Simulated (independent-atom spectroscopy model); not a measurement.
**LaFe₂Si₂: neutron scattering length density**

Material: LaFe₂Si₂, density 6.283 g/cm³ (from a DFT-relaxed cell). Computed from tabulated neutron scattering lengths and cross sections; absorption goes as the wavelength, and magnetic scattering is left out.

Wavelength 2.36 Å.

* Scattering length density: 4.37 × 10⁻⁶ Å⁻²
* Critical q: 0.0148 Å⁻¹
* Absorption coefficient: 0.234 cm⁻¹
* Incoherent coefficient: 0.0239 cm⁻¹
* N × coherent cross section (no crystal structure): 0.435 cm⁻¹
* 1/e length, absorption and incoherent: 38.8 mm
* X-ray scattering length density at Cu Kα (rₑNΣf₁, Henke): 46.5 × 10⁻⁶ Å⁻²
